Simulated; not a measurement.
A run. Input:

Input:
```yaml
crystal:
  lattice:
    - [5.666508111, 0.0, 0.0]
    - [0.0, 4.2240229363, 0.0]
    - [0.0, 0.0, 8.2836560019]
  atoms:
    - { symbol: In, position: [0.8230595701, 0.25, 0.6005020779] }
    - { symbol: In, position: [0.1769404299, 0.75, 0.3994979221] }
    - { symbol: In, position: [0.6769404299, 0.75, 0.1005020779] }
    - { symbol: In, position: [0.3230595701, 0.25, 0.8994979221] }
    - { symbol: Pd, position: [0.9306580705, 0.25, 0.2702392939] }
    - { symbol: Pd, position: [0.0693419295, 0.75, 0.7297607061] }
    - { symbol: Pd, position: [0.5693419295, 0.75, 0.7702392939] }
    - { symbol: Pd, position: [0.4306580705, 0.25, 0.2297607061] }
    - { symbol: Pd, position: [0.6569866582, 0.75, 0.4281471534] }
    - { symbol: Pd, position: [0.3430133418, 0.25, 0.5718528466] }
    - { symbol: Pd, position: [0.8430133418, 0.25, 0.9281471534] }
    - { symbol: Pd, position: [0.1569866582, 0.75, 0.0718528466] }
kpoints:
  mp_grid: { grid: [7, 10, 5] }
  band_path:
    path:
      - [[0.0, 0.0, 0.0], [0.5, 0.0, 0.0], [0.5, 0.5, 0.0], [0.0, 0.5, 0.0], [0.0, 0.0, 0.0], [0.0, 0.0, 0.5], [0.5, 0.0, 0.5], [0.5, 0.5, 0.5], [0.0, 0.5, 0.5], [0.0, 0.0, 0.5]]  # Γ-X-S-Y-Γ-Z-U-R-T-Z
      - [[0.5, 0.0, 0.0], [0.5, 0.0, 0.5]]  # X-U
      - [[0.0, 0.5, 0.0], [0.0, 0.5, 0.5]]  # Y-T
      - [[0.5, 0.5, 0.0], [0.5, 0.5, 0.5]]  # S-R
    npoints: 9
hamiltonian:
  xc: r2scan
  pseudopotentials: { kind: paw }
scf:
  n_extra_bands: 24
  convergence: { dr2_threshold: 0.0000000001 }
  occupations: { method: gaussian, width: 0.1 }
checkpoint: { write: metal.run }
output:
  forces: true
  stress: true
  eigenvalues: true
  cutoff_correction: 700 eV
  dos:
    e_range: [-15.0, 12.0]
    de: 0.05
    nscf_kmesh: { grid: [11, 15, 8] }
    projected: { site_lists: { cell: [In, Pd] } }
```

Output (shortened):

```
Pseudopotential: In, paw, valence charge 13
Pseudopotential: Pd, paw, valence charge 18
Functional definition: r2SCAN
Crystal: 12 atoms, lattice volume = 198.273 Å³
Basis set: ecut = 500 eV, 5037 PW (Γ), exchange–correlation on 180×128×256 points (64 copies of the dense FFT grid, shifted against one another)
Bands: 122, of which v1, the nominal top of the filled ones, is band 98 counted from 1 (97 counted from 0)
Symmetry: 8 space group operations
Space group: Pnma (ITA 62), of the structure as read, at distance tolerance 5.8e-5 Å
k-points: 72 of 350
SCF iter   1: F=—  HF=-78340.055448 eV  |F-HF|=—  |Δ(HF+E_count)|=         —  Δρ=1.48e-2  dr2=3.61e-1  dr2_τ=7.18e-2  ethr=1.77e-3  ⟨swp⟩=5.7  Hψ=32805  notcnv=0  defer=198
preconditioner: auto → Kerker (q_TF=auto, 2.723 Å⁻¹)
SCF iter   2: F=—  HF=-78340.100823 eV  |F-HF|=—  |Δ(HF+E_count)|=   4.54e-2  Δρ=6.76e-3  dr2=3.81e-2  dr2_τ=6.82e-3  ethr=1.84e-4  ⟨swp⟩=2.4  Hψ=12579  notcnv=0  defer=580
SCF iter   3: F=—  HF=-78340.099415 eV  |F-HF|=—  |Δ(HF+E_count)|=   1.41e-3  Δρ=2.74e-3  dr2=1.43e-2  dr2_τ=6.90e-4  ethr=1.94e-5  ⟨swp⟩=2.0  Hψ=14468  notcnv=0  defer=580
SCF iter   4: F=—  HF=-78340.097158 eV  |F-HF|=—  |Δ(HF+E_count)|=   2.26e-3  Δρ=5.15e-4  dr2=6.96e-4  dr2_τ=3.16e-5  ethr=7.30e-6  ⟨swp⟩=2.2  Hψ=10403  notcnv=0  defer=580
SCF iter   5: F=—  HF=-78340.097360 eV  |F-HF|=—  |Δ(HF+E_count)|=   2.02e-4  Δρ=2.95e-4  dr2=1.82e-4  dr2_τ=1.48e-5  ethr=3.55e-7  ⟨swp⟩=2.0  Hψ=10895  notcnv=0  defer=580
SCF iter   6: F=—  HF=-78340.097356 eV  |F-HF|=—  |Δ(HF+E_count)|=   4.07e-6  Δρ=1.40e-4  dr2=3.52e-5  dr2_τ=2.29e-6  ethr=9.29e-8  ⟨swp⟩=2.0  Hψ=10888  notcnv=0  defer=580
SCF iter   7: F=—  HF=-78340.097377 eV  |F-HF|=—  |Δ(HF+E_count)|=   2.01e-5  Δρ=4.06e-5  dr2=2.67e-6  dr2_τ=1.17e-7  ethr=1.80e-8  ⟨swp⟩=2.0  Hψ=12342  notcnv=0  defer=580
SCF iter   8: F=—  HF=-78340.097542 eV  |F-HF|=—  |Δ(HF+E_count)|=   1.66e-4  Δρ=9.59e-6  dr2=1.46e-7  dr2_τ=9.93e-9  ethr=1.36e-9  ⟨swp⟩=2.0  Hψ=12341  notcnv=0  defer=580
SCF iter  12: F=-78340.097543 eV  HF=-78340.097543 eV  |F-HF|=2.91e-11  |Δ(HF+E_count)|=  1.46e-10  Δρ=8.46e-8  dr2=1.52e-11  dr2_τ=1.02e-12  ethr=1.00e-12  ⟨swp⟩=10.2  Hψ=42304  notcnv=0
SCF 1 converged in 12 iterations: F = -78340.097543 eV  dr2 = 1.52e-11
NSCF: frozen V_eff on 112 k-points
NSCF: frozen V_eff on 240 k-points
SCF converged after 12 iterations
Free energy (F): -78340.097543 eV
Harris-Foulkes:  -78340.097543 eV  (|F-HF|=2.91e-11)
Internal energy: -78340.072080 eV  (E = F + TS)
E sigma→0 (E₀):  -78340.084811 eV
Entropy (-TS):   -0.025463 eV (-2.122 meV/atom)
Estimated correction to a cutoff of 700 eV: -0.046840 eV
Fermi energy:    17.401000 eV
--- Per-component energies (eV) ---
  E_band       = -1333.369755
  E_kinetic    = 5111.627603
  E_local      = -19017.722936  (includes V_loc(G=0)·N_el)
  E_nonlocal   = 3216.116350
  E_hartree    = 7765.342887
  E_xc         = -2090.922954
  E_vxc        = -2295.695654  (∫ρ·V_xc dr)
  E_paw        = -46922.877388  (= ΣΔE_a)
  E_vpaw       = -4046.406009  (= ΣTr[D̂ρ^β])
  E_aug_tail   = 0.000902  (compensation charges beyond the density's cutoff)
  E_vtau       = 168.023930  (kinetic-family band-sum trace: ∫τ·v_τ [+ j·A + Jᵃ·Aᵃ] dr)
  E_ewald      = -26401.882036
  E_core_change = 0.245491  (= ΣΔE_core)
  E_smearing   = -0.025463  (= −TS)
  E_closure    =  0.000000  (closes the sum)
  Σ components = -78340.097543   (vs F -78340.097543, Δ=0.00e0)
  [band-id]    e_kinetic+e_local+e_nonlocal+2·e_hartree+e_vxc+e_vpaw+e_augmentation_tail+e_vtau = -1333.370039   (vs E_band -1333.369755, Δ=-2.84e-4)
--- Forces (eV/Å), atoms counted from 1 ---
  atom   1  In     0.00020013     0.00000000     0.00001405
  atom   2  In    -0.00020013     0.00000000    -0.00001405
  atom   3  In    -0.00020013     0.00000000     0.00001405
  atom   4  In     0.00020013     0.00000000    -0.00001405
  atom   5  Pd     0.00006832     0.00000000    -0.00042207
  atom   6  Pd    -0.00006832     0.00000000     0.00042207
  atom   7  Pd    -0.00006832     0.00000000    -0.00042207
  atom   8  Pd     0.00006832     0.00000000     0.00042207
  atom   9  Pd    -0.00016156     0.00000000     0.00010599
  atom  10  Pd     0.00016156     0.00000000    -0.00010599
  atom  11  Pd     0.00016156     0.00000000     0.00010599
  atom  12  Pd    -0.00016156     0.00000000    -0.00010599
  max |Σ_I F_I| component: 5.20e-18 eV/Å
--- Stress (GPa, compression-positive) ---
       -0.001578       0.000000       0.000000
        0.000000       0.004075       0.000000
        0.000000       0.000000      -0.001984
  P = ⅓ Tr σ = 0.0002 GPa (0.002 kbar)
--- Band table (eV; the first three rows and the last of 72) ---
  k-point 0: bands = ["-69.2082", "-69.2070", "-69.2016", "-69.2014", "-69.1069", "-69.1061", "-69.0952", "-69.0951", "-34.1844", "-34.1841", "-34.1774", "-34.1713", "-34.1635", "-34.1442", "-34.1414", "-34.1313", "-34.1300", "-34.1073", "-34.0935", …
  k-point 1: bands = ["-69.2081", "-69.2071", "-69.2015", "-69.2014", "-69.1068", "-69.1062", "-69.0952", "-69.0951", "-34.1846", "-34.1844", "-34.1762", "-34.1711", "-34.1620", "-34.1445", "-34.1426", "-34.1412", "-34.1197", "-34.1062", "-34.0954", …
  k-point 2: bands = ["-69.2078", "-69.2074", "-69.2015", "-69.2014", "-69.1066", "-69.1064", "-69.0951", "-69.0951", "-34.1849", "-34.1848", "-34.1737", "-34.1717", "-34.1575", "-34.1503", "-34.1449", "-34.1444", "-34.1095", "-34.1031", "-34.1010", …
  k-point 71: bands = ["-69.2042", "-69.2042", "-69.2042", "-69.2042", "-69.1024", "-69.1024", "-69.0998", "-69.0998", "-34.1828", "-34.1828", "-34.1822", "-34.1822", "-34.1534", "-34.1534", "-34.1501", "-34.1501", "-34.1043", "-34.1043", "-34.1003", …
```

Cost: about 16 core-minutes (a rough figure) on shared cores.

The workflow started from a Materials Project entry (that database holds measured and hypothetical structures alike); the Crystallography Open Database copy checked does not list it. Whether it is the stable phase at ambient conditions was not checked. The r²SCAN relaxation kept the symmetry of its start; its stability against distortions is not shown here. The run is not spin-polarised. Scalar-relativistic: spin–orbit coupling is off unless named, which matters more the heavier the elements.

Potentials: the later of the program's two PAW sets.

The program is a plane-wave DFT code.
